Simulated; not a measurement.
ZnRh:
```yaml
crystal:
  lattice:
    - [2.98546, 0.00000, 0.00000]
    - [0.00000, 2.98546, 0.00000]
    - [0.00000, 0.00000, 2.98546]
  atoms:
    - { symbol: Zn, position: [0.50000, 0.50000, 0.50000] }
    - { symbol: Rh, position: [0.00000, 0.00000, 0.00000] }
```

This is the r²SCAN-relaxed structure.

### Question
All from the unnamed program at the r²SCAN level (PAW), unless another level is named. Give the formation energy from the elements (no fitted shifts).

### Answer
-0.43 eV/atom.

### Question
Next, the density of states at the Fermi level?

### Answer
0.46 states/eV per atom (mean over ±0.08 eV).

Space group Pm-3m (CsCl type). The first step of the workflow began from a Materials Project structure, measured or hypothetical; the Crystallography Open Database copy checked does not list it. With Zn and Rh taken as one species the cell has the higher symmetry Im-3m, so it may be an ordered model of a mixed-site phase. Whether it is the stable phase at ambient conditions was not checked. The cell was relaxed with r²SCAN under the symmetry of its start; its stability against distortions is not shown here. The run is not spin-polarised. The references are the lowest solids computed at this level, not always the standard phases. Spin–orbit coupling is left out wherever it is not named.

Potentials: the later of the program's two PAW sets.
